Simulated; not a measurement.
LiInP2Se6:
```yaml
crystal:
  lattice:
    - [6.36894, 0.00000, 0.00000]
    - [-3.18447, 5.51566, 0.00000]
    - [0.00000, 0.00000, 13.25409]
  atoms:
    - { symbol: Li, position: [0.00000, 0.00000, 0.25000] }
    - { symbol: Li, position: [0.00000, 0.00000, 0.75000] }
    - { symbol: In, position: [0.33333, 0.66667, 0.75000] }
    - { symbol: In, position: [0.66667, 0.33333, 0.25000] }
    - { symbol: P, position: [0.66667, 0.33333, 0.66522] }
    - { symbol: P, position: [0.33333, 0.66667, 0.33478] }
    - { symbol: P, position: [0.66667, 0.33333, 0.83478] }
    - { symbol: P, position: [0.33333, 0.66667, 0.16522] }
    - { symbol: Se, position: [0.67139, 0.67792, 0.11897] }
    - { symbol: Se, position: [0.32861, 0.32208, 0.88103] }
    - { symbol: Se, position: [0.32208, 0.99347, 0.11897] }
    - { symbol: Se, position: [0.67792, 0.00653, 0.88103] }
    - { symbol: Se, position: [0.00653, 0.32861, 0.11897] }
    - { symbol: Se, position: [0.99347, 0.67139, 0.88103] }
    - { symbol: Se, position: [0.32208, 0.32861, 0.38103] }
    - { symbol: Se, position: [0.67792, 0.67139, 0.61897] }
    - { symbol: Se, position: [0.00653, 0.67792, 0.38103] }
    - { symbol: Se, position: [0.99347, 0.32208, 0.61897] }
    - { symbol: Se, position: [0.67139, 0.99347, 0.38103] }
    - { symbol: Se, position: [0.32861, 0.00653, 0.61897] }
```

Relaxed with PBE+D3(BJ). Special points in fractions of this cell's reciprocal vectors: Γ (0.000, 0.000, 0.000); M (0.500, 0.000, 0.000); K (0.333, 0.333, 0.000); A (0.000, 0.000, 0.500); L (0.500, 0.000, 0.500); H (0.333, 0.333, 0.500); H2 (0.333, 0.333, -0.500).

Q: List the band energies nearest the valence-band maximum at these points for plane-wave PAW PBE+D3(BJ).

A: In eV from the valence-band maximum; about four levels below and three above (degenerate sets whole), none deeper than 8.9 eV; points with the same levels are listed once.

```tsv
k	below	above
Γ	-0.27 -0.27 -0.18 -0.18	1.11 1.78 2.13
M	-0.49 -0.32 -0.32 -0.20	1.75 2.05 2.23
K	-0.57 -0.57 -0.56 0.00 0.00	1.46 1.46 2.00 2.00
A	-0.26 -0.26 -0.26 -0.26	1.27 1.27 2.29 2.29
L	-0.38 -0.38 -0.26 -0.26	1.79 1.79 2.38 2.38
H	-0.51 -0.51 -0.01 -0.01	1.49 1.49 2.04 2.04
```

Space group P-31c. The start of the workflow was typed in or built on a structure type; neither database checked (COD, Materials Project) lists it. Its standing as an ambient phase is unchecked. The PBE+D3(BJ) relaxation kept the symmetry of its start; whether a distortion lowers the energy is not shown. The volume moved by -20 % from the start of the relaxation. Spin–orbit coupling is left out wherever it is not named.

Potentials: the later of the program's two PAW sets.
